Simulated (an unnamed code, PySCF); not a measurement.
Q: Name substances whose values fall in all of these windows: highest occupied level -15 to -10 eV (M06-2X/def2-TZVP, PySCF); atomisation energy 550 to 740 kcal/mol (CCSD(T)/CBS(cc-pV(T+d)Z,cc-pV(Q+d)Z) + [CCSDT(Q) - CCSD(T)]/cc-pV(D+d)Z + core + X2C, the unnamed code); orbital gap 12 to 15 eV (M06-2X/def2-TZVP, PySCF).

A: Several could match; the one computed here: 

| substance | highest occupied level | atomisation energy | orbital gap | conditions |
|---|---|---|---|---|
| HF3OSi (SMILES O[Si](F)(F)F) | -12.63 eV | 659.2 kcal/mol | 13.22 eV | gas phase, geometry PBE-D3(BJ)/def2-SVP; electronic, to ground-state atoms. No spin-orbit coupling |

Stability and synthesis are not judged here.
